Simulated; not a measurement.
TaRh3:
```xyz
4
Lattice="3.8918 0.0000 0.0000 0.0000 3.8918 0.0000 0.0000 0.0000 3.8918" Properties=species:S:1:pos:R:3 pbc="T T T"
Ta     0.0000     0.0000     0.0000
Rh     0.0000     1.9459     1.9459
Rh     1.9459     0.0000     1.9459
Rh     1.9459     1.9459     0.0000
```

Relaxed with PBE. Special points in fractions of this cell's reciprocal vectors: Γ (0.000, 0.000, 0.000); X (0.000, 0.500, 0.000); M (0.500, 0.500, 0.000); R (0.500, 0.500, 0.500).

Question: List the band energies nearest the Fermi level at these points for plane-wave PAW PBE.

Answer: In eV from the Fermi level; about four levels below and three above (degenerate sets whole), none deeper than 8.9 eV; points with the same levels are listed once.

```
k                          below                above
-  -----------------------------  -------------------
Γ  -2.49 -2.49 -2.49 -0.53 -0.53  0.42 0.93 0.93 0.93
X        -1.37 -1.37 -1.25 -0.22       0.75 0.75 0.94
M        -1.70 -1.70 -1.18 -0.95       1.38 1.38 1.70
R  -2.44 -2.44 -2.44 -2.18 -2.18       0.51 0.51 0.51
```

Space group Pm-3m (Cu3Au type). The workflow started from a Materials Project entry (that database holds measured and hypothetical structures alike); the Crystallography Open Database files this formula in space group No. 221, but the cells were not matched. Whether it is the stable phase at ambient conditions was not checked. The cell was relaxed with PBE under the symmetry of its start; whether a distortion lowers the energy is not shown. No spin polarisation was allowed. Spin–orbit coupling is left out wherever it is not named.

Potentials: the later of the program's two PAW sets.
